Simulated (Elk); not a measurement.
NaTm: near-edge spectrum at the Na K edge

```
Na Tm
1.0
     3.43272    0.00000    0.00000
    -1.71636    2.97282    0.00000
     0.00000    0.00000    6.21960
Na Tm
1 1
Direct
  0.00000 0.00000 0.50000
  0.66667 0.33333 0.00000
```

Atoms are numbered in the order listed.

Structure from Materials Project entry mp-977206 (possibly hypothetical), not relaxed further.

Where the f shell is localised, expect the real compound to differ from this run without U.

Runs of this kind can end on a higher state of the open shell or of the magnetic order, so this needn't be the ground state of the method.

No spin–orbit coupling, which matters for the heavy atoms here.

Level of theory: Elk 11.2.3 with local patches, DFT, PBE, all-electron APW+lo, Dirac cores, scalar-relativistic bands.

The runs use a Γ-centred 10×10×5 k mesh, Fermi–Dirac smearing of 0.272 eV, R·Kmax = 8 on the mean sphere radius, lmax = 10, spin-polarised from start moments Tm2 up, ending with a cell moment of 1.17 μB; Elk's stock basis has no local orbital for empty d or f shells, so empty levels can lie too high; no run of a second program bears this one out, and levels, gaps and moments can depend on Elk's basis and start.

The Na 1s shell is put among the bands by a local orbital, and Im ε is summed over dipole transitions between independent particles: no core hole and no many-body shifts, Lorentzian width 0.27 eV, then smoothed by a Gaussian of σ = 0.45 eV. The mean is that of the xx, yy and zz components. Energies count from the threshold (the core level to the lowest empty state), 1029 eV on the Kohn–Sham scale; measured edges lie higher. Heights depend on the basis, and the smearing of the occupations adds weight just under the threshold. Peak positions grow less certain, by 1 to 2 eV, past some 12 eV over an onset, and fine ripples come from the finite k mesh.

Question: Where do the distinct peaks (prominence of 5 units or more within the range shown) of the orientation-averaged spectrum lie (height, with the largest as 100)?

Answer: 1.5 eV (50), 4.7 eV (46), 9.8 eV (100), 12.8 eV (88).

Question: Tabulate the spectrum, scaled to 100 at the maximum of the mean.

Answer: 
```
E − threshold (eV)  mean  E ∥ x  E ∥ y  E ∥ z
              -1.5     4      3      3      4
              -0.9     7      6      6     10
              -0.2    17     12     12     27
               0.4    32     22     22     50
               1.0    45     40     40     56
               1.7    49     55     55     37
               2.3    37     44     44     23
               2.9    30     36     36     20
               3.6    34     41     41     19
               4.2    42     53     53     19
               4.9    45     57     57     22
               5.5    40     48     48     24
               6.1    38     44     44     27
               6.8    44     50     50     34
               7.4    50     55     55     41
               8.0    63     64     64     60
               8.7    82     76     76     94
               9.3    97     78     78    136
               9.9   100     70     70    160
              10.6    97     69     69    153
              11.2    90     68     68    132
              11.8    82     69     69    107
              12.5    85     83     83     90
              13.1    86     93     93     73
              13.7    79     89     89     59
              14.4    78     88     88     56
              15.0    75     87     87     51
              15.6    77     93     93     44
              16.3    83     98     98     53
              16.9    83     93     93     61
              17.5    80     90     90     62
```

The Elk run behind this (2 atoms in its input) took 15 min (wall time) on one thread (processor not recorded).
